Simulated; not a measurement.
Relaxed hypothetical Pt (diamond):

```yaml
crystal:
  lattice:
    - [0.00000, 5.77560, 5.77560]
    - [2.88780, 0.00000, 2.88780]
    - [2.88780, 2.88780, 0.00000]
  atoms:
    - { symbol: Pt, position: [0.12500, 0.25000, 0.25000] }
    - { symbol: Pt, position: [0.62500, 0.25000, 0.25000] }
    - { symbol: Pt, position: [0.00000, 0.00000, 0.00000] }
    - { symbol: Pt, position: [0.50000, 0.00000, 0.00000] }
```

The atoms are displaced by Q × the pattern below (from a DFPT mode at L = (0.5, 0.0, 0.0), largest move 1; Q in Å), at fixed cell. It is one choice among 2 degenerate patterns. (q is in reciprocal vectors of the primitive cell; the cell shown is doubled to hold the pattern.)

| atom | x | y | z |
|---|---|---|---|
| Pt1 | -0.285 | 0.520 | -0.805 |
| Pt2 | 0.285 | -0.520 | 0.805 |
| Pt3 | -0.285 | 0.520 | -0.805 |
| Pt4 | 0.285 | -0.520 | 0.805 |

Method: PBE (plane waves to 420 eV, PAW, scalar-relativistic). k mesh 7×14×14 (Γ-centred), Fermi-Dirac smearing 0.05 eV. Energies are smeared free energies. With partly filled bands, energies and forces of such displacements shift with the k mesh and the smearing. Pt is run without spin polarisation. Pt was placed on the diamond prototype; in this space group it isn't among the measured cells at hand, so it is a hypothetical phase, unless it forms under other conditions; the measured ambient cells at hand have space group No. 225. Pt was relaxed with its symmetry unable to fall. Spin-orbit coupling is left out, though Pt is heavy. The zero of ΔE is the undisplaced structure. The last digit holds for this mesh only.

```json
[
 {"Q (Å)": "-0.660", "ΔE (meV/cell)": "50.6"},
 {"Q (Å)": "-0.550", "ΔE (meV/cell)": "-30.4"},
 {"Q (Å)": "-0.440", "ΔE (meV/cell)": "-72.4"},
 {"Q (Å)": "-0.330", "ΔE (meV/cell)": "-73.2"},
 {"Q (Å)": "-0.220", "ΔE (meV/cell)": "-45.6"},
 {"Q (Å)": "-0.110", "ΔE (meV/cell)": "-13.4"},
 {"Q (Å)": "0.000", "ΔE (meV/cell)": "0.0"},
 {"Q (Å)": "0.110", "ΔE (meV/cell)": "-13.4"},
 {"Q (Å)": "0.220", "ΔE (meV/cell)": "-45.6"},
 {"Q (Å)": "0.330", "ΔE (meV/cell)": "-73.2"},
 {"Q (Å)": "0.440", "ΔE (meV/cell)": "-72.4"},
 {"Q (Å)": "0.550", "ΔE (meV/cell)": "-30.4"},
 {"Q (Å)": "0.660", "ΔE (meV/cell)": "50.6"}
]
```

Question: Is this a single well or a double well?

Answer: A double well: the undisplaced structure is a maximum between two minima.

Question: By a smooth curve through the points, how far does the most displaced atom move to reach the deepest minimum?

Answer: 0.38 Å from zero.

Question: By a smooth curve, how deep is the well, measured from the undisplaced structure?

Answer: 78 meV/cell, cell held fixed.

Question: What harmonic wavenumber does the curvature at Q = 0 give?

Answer: About 29i cm⁻¹. By second differences, E″ = -2.33 eV/Å², M = Σ mᵢ|uᵢ|² = 780.3 u, ν̃ = 521.5·√(|E″|/M), imaginary since E″ < 0.

(For displaced atoms, the force is minus the slope of the energy, and its curvature is a force constant, which sets phonon frequencies.)
